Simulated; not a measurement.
LiCl:
```
CELL_PARAMETERS angstrom
      0.00000     2.55620     2.55620
      2.55620     0.00000     2.55620
      2.55620     2.55620     0.00000
ATOMIC_POSITIONS crystal
  Li 0.00000 0.00000 0.00000
  Cl 0.50000 0.50000 0.50000
```

Relaxed with r²SCAN.

Task: Give charges and volumes of the symmetry-independent atoms from Bader basins, plane-wave PAW r²SCAN.

Result: 

```json
[
 {"atom": "Li1", "Bader charge (e)": "+0.91", "Bader volume (Å³)": "3.6"},
 {"atom": "Cl2", "Bader charge (e)": "-0.91", "Bader volume (Å³)": "29.8"}
]
```

Space group Fm-3m (rock salt). Symmetry was held in the r²SCAN relaxation; phonons on a q-mesh show no instability.

Potentials: the later of the program's two PAW sets.
